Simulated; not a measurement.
CuCl (zinc blende, F-43m) at seven volumes, the unnamed program at the HSE06 level (PAW), scaled uniformly. One row is withheld.

| V (Å³/atom) | P (GPa) | gap on the k-mesh (eV) |
|---|---|---|
| 18.396 | 5.50 | 2.47 |
| 19.002 | 3.32 | 2.42 |
| 19.608 | 1.51 | 2.38 |
| 20.215 | -0.01 | 2.35 |
| 20.821 | -1.26 | 2.32 |
| 21.428 | -2.31 | 2.29 |
| 22.034 | ? | ? |

### Question
Fit the shown pressures and predict the withheld one.

### Answer
P = (3/2)B₀(x^(7/2) − x^(5/2))[1 + (3/4)(B′ − 4)(x − 1)] with x = (V₀/V)^(2/3). Least squares on the six rows gives V₀ = 20.213 Å³/atom, B₀ = 45.9 GPa, B′ = 5.10. At V = 22.034, x = 0.9441 and P = -3.18 GPa. The run itself gave -3.18 GPa.

### Question
Do the same for the gap.

### Answer
A parabola in y = ln(V/V₀) gives E_g = 2.35 + (-1.1)y + (2)y² eV; at y = 0.0863 that is 2.27 eV. The run gave 2.27 eV.

The HSE06 relaxation kept the symmetry of its start. No spin polarisation was allowed.

Potentials: the later of the program's two PAW sets.
